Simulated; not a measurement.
ScPt3:
```cif
data_Pt3Sc
_chemical_formula_sum 'Sc1 Pt3'
_space_group_name_H-M_alt 'P 1'
_space_group_IT_number 1
_cell_length_a 3.95141
_cell_length_b 3.95141
_cell_length_c 3.95141
_cell_angle_alpha 90.000
_cell_angle_beta 90.000
_cell_angle_gamma 90.000
loop_
_space_group_symop_operation_xyz
  'x, y, z'
loop_
_atom_site_label
_atom_site_type_symbol
_atom_site_fract_x
_atom_site_fract_y
_atom_site_fract_z
_atom_site_occupancy
Sc1 Sc 0.00000 0.00000 0.00000 1
Pt1 Pt 0.50000 0.50000 0.00000 1
Pt2 Pt 0.00000 0.50000 0.50000 1
Pt3 Pt 0.50000 0.00000 0.50000 1
```

Relaxed with PBEsol.

Task: Decompose the optical modes at the zone centre into irreducible representations, and say which are infrared and Raman allowed.

Result: Point group m-3m: Γ_opt = 2T1u + T2u. Infrared: T1u. Raman: none.

Task: Assign frequencies (DFPT, PBEsol in a plane-wave PAW code).

Result: T2u 126, T1u 163, T1u 235 cm⁻¹.

Space group Pm-3m (Cu3Au type). The workflow started from a Materials Project entry (that database holds measured and hypothetical structures alike); the Crystallography Open Database files this formula in space group No. 221, but the cells were not matched. Whether it is the stable phase at ambient conditions was not checked. The cell was relaxed with PBEsol under the symmetry of its start; of distortions, only those at the zone centre were tested. The run is not spin-polarised. As this level gives no gap, phonon frequencies hold no LO–TO term and depend on the k-mesh and smearing (Fermi–Dirac, 0.1 eV here). Scalar-relativistic: spin–orbit coupling is off unless named, which matters more the heavier the elements.

Potentials: the later of the program's two PAW sets.
